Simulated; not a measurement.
CuAsPbO4 in space group P-1 (No. 2; Pearson symbol aP14) under volume change, r²SCAN (plane waves, PAW), shape and atoms relaxed at each volume.

```tsv
V (Å³/atom)	E − E(relaxed) (meV/atom)	P (GPa)	gap on the k-mesh (eV)
13.959	[?]	[?]	[?]
14.419	5.5	2.17	2.20
14.879	1.2	0.89	2.21
15.340	0.0	0.00	2.23
15.800	0.9	-0.55	2.20
16.260	2.9	-0.84	2.14
16.720	[?]	[?]	[?]
```

Task: Complete the blanks.

Result: 
- 16.720, E − E(relaxed) (meV/atom): 5.4
- 16.720, P (GPa): -1.02
- 16.720, gap on the k-mesh (eV): 2.09
- 13.959, E − E(relaxed) (meV/atom): 14.0
- 13.959, P (GPa): 3.85
- 13.959, gap on the k-mesh (eV): 2.17

Task: What does a third-order Birch–Murnaghan fit give for V₀, B₀ and B′?

Result: V₀ = 15.36 Å³/atom, B₀ = 23.0 GPa, B′ = 13.3.

The workflow started from a Materials Project entry (that database holds measured and hypothetical structures alike); the Crystallography Open Database copy checked does not list it. Its standing as an ambient phase is unchecked. Symmetry was held in the r²SCAN relaxation; its stability against distortions is not shown here. No spin polarisation was allowed. No Hubbard U is applied. Scalar-relativistic: spin–orbit coupling is off unless named, which matters more the heavier the elements.

Potentials: the later of the program's two PAW sets.
